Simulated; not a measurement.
CmPd (CsCl-type structure, lowered slightly to P4/mmm when read at 0.01 Å)

Level of theory: DFT, r²SCAN, scalar-relativistic, collinear spin; plane waves to 500 eV with PAW datasets, Γ-centred 10×10×5 mesh, 0.05 eV Gaussian smearing; PAW files: the program's generated set soft_2.

```
CELL_PARAMETERS angstrom
3.54014 0.00000 0.00000
0.00000 3.55830 3.55830
0.00000 0.00000 7.11659
ATOMIC_POSITIONS crystal
Cm 0.00000 0.00000 0.00000
Pd 0.50000 0.50000 0.00000
Cm 0.00000 0.00000 0.50000
Pd 0.50000 0.50000 0.50000
```

The start was a prototype's sites filled with these elements, not a measured cell.

Magnetic state: antiferromagnetic, site spin moments Cm 6.90, -6.90 μB.

Which orbitals carry the states at the Fermi level, and how many states are there?

Within 0.1 eV of it: Cm 6d 62 %, Pd 4d 16 %, Cm 7s 11 % (shares among the projected shells; no valence p shell of Cm is among them; no valence p shell of Pd is among them). The density of states at the Fermi level is about 2.7 states/eV per cell, averaged over 0.3 eV.

Density of states (tetrahedra, averaged over 0.3 eV; states/eV per cell of 4 atoms; energy in eV from the Fermi level; projections on Löwdin-orthogonalised atomic orbitals, summed over sites):

```csv
E,total,Cm 5f up,Cm 5f down,Pd 4d up,Pd 4d down,Cm 6d up,Cm 7s
-7.00,0.0,0.0,0.0,0.0,0.0,0.0,0.0
-6.70,0.0,0.0,0.0,0.0,0.0,0.0,0.0
-6.40,0.1,0.0,0.0,0.0,0.0,0.0,0.1
-6.10,0.2,0.0,0.0,0.0,0.0,0.0,0.2
-5.80,0.3,0.0,0.0,0.0,0.0,0.0,0.3
-5.50,0.4,0.0,0.0,0.0,0.0,0.0,0.3
-5.20,0.6,0.0,0.0,0.0,0.0,0.0,0.4
-4.90,0.9,0.0,0.0,0.1,0.1,0.1,0.5
-4.60,7.1,0.8,0.8,1.8,1.8,0.6,0.6
-4.30,13.6,2.3,2.3,3.4,3.4,0.7,0.6
-4.00,25.1,8.9,8.9,2.8,2.8,0.6,0.3
-3.70,22.2,6.8,6.8,3.2,3.2,0.8,0.4
-3.40,18.0,2.3,2.3,5.9,5.9,0.7,0.1
-3.10,14.3,1.2,1.2,5.5,5.5,0.4,0.1
-2.80,9.9,0.7,0.7,3.8,3.8,0.2,0.2
-2.50,5.3,0.3,0.3,2.0,2.0,0.2,0.3
-2.20,2.0,0.1,0.1,0.5,0.5,0.2,0.3
-1.90,1.6,0.0,0.0,0.3,0.3,0.3,0.3
-1.60,2.4,0.1,0.1,0.4,0.4,0.6,0.2
-1.30,2.6,0.0,0.0,0.5,0.5,0.6,0.1
-1.00,0.7,0.0,0.0,0.1,0.1,0.2,0.0
-0.70,1.7,0.0,0.0,0.1,0.1,0.4,0.1
-0.40,2.0,0.1,0.1,0.2,0.2,0.6,0.2
-0.10,2.5,0.1,0.1,0.2,0.2,0.7,0.2
0.20,3.0,0.2,0.2,0.2,0.2,0.8,0.3
0.50,3.2,0.3,0.3,0.2,0.2,0.9,0.2
0.80,3.8,0.6,0.6,0.1,0.1,1.0,0.1
1.10,8.7,2.5,2.5,0.2,0.2,1.5,0.1
1.40,16.5,6.7,6.7,0.2,0.2,1.0,0.1
1.70,24.1,9.8,9.8,0.3,0.3,1.6,0.2
2.00,5.5,1.3,1.3,0.1,0.1,1.1,0.0
2.30,2.2,0.3,0.3,0.0,0.0,0.6,0.0
2.60,3.5,0.3,0.3,0.1,0.1,1.0,0.2
2.90,3.5,0.2,0.2,0.1,0.1,1.2,0.2
3.20,2.8,0.1,0.1,0.1,0.1,1.0,0.2
3.50,2.8,0.1,0.1,0.1,0.1,1.0,0.2
3.80,2.7,0.1,0.1,0.1,0.1,1.0,0.2
4.10,2.3,0.0,0.0,0.1,0.1,0.8,0.2
4.40,2.1,0.0,0.0,0.1,0.1,0.7,0.2
4.70,2.3,0.0,0.0,0.1,0.1,0.8,0.2
5.00,2.6,0.0,0.0,0.1,0.1,0.9,0.2
5.30,3.3,0.0,0.0,0.1,0.1,1.2,0.2
5.60,2.8,0.0,0.0,0.1,0.1,1.0,0.2
5.90,3.0,0.0,0.0,0.1,0.1,1.1,0.2
```

Without a U the 5f levels of Cm lie too near the Fermi level, so their share of the states there, and what hangs on it, is overstated. Spin–orbit coupling, which matters for such heavy elements, is left out. The run wasn't fully tested for a lower electronic state. Site moments are of spin, integrated over atomic spheres.

The run behind this (4 atoms in its input, 2 SCF iterations) took 5.9 min on 2 threads (processor not recorded). The program was a development build.
